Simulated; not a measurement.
TbP:
```
TbP
1.0
    0.00000     2.84954     2.84954
    2.84954     0.00000     2.84954
    2.84954     2.84954     0.00000
Tb P
1 1
Direct
  0.50000   0.50000   0.50000
  0.00000   0.00000   0.00000
```
The run started spin-polarised and ended ferromagnetic.

This is the r²SCAN-relaxed structure.

Problem. All from r²SCAN in a plane-wave PAW code, unless another level is named. Predict the electronic character.

Solution. metallic (no gap).

Problem. Next, the density of states at the Fermi level?

Solution. 0.05 states/eV per atom (mean over ±0.08 eV).

Space group Fm-3m (rock salt). The workflow started from a Materials Project entry (that database holds measured and hypothetical structures alike); the Crystallography Open Database files this formula in space group No. 225, but the cells were not matched. Whether it is the stable phase at ambient conditions was not checked. The cell was relaxed with r²SCAN under the symmetry of its start; whether a distortion lowers the energy is not shown. Magnetic state: ferromagnetic, chosen from 3 collinear starts compared on coarse meshes (ties went to the first, and starts can fall back to one state), not a proven ground state. Caveat: open 4f shells can settle in a state that is not the lowest. Other orbital occupations within this spin state were not tried. No Hubbard U is applied. Spin–orbit coupling is left out wherever it is not named.

Potentials: the later of the program's two PAW sets.
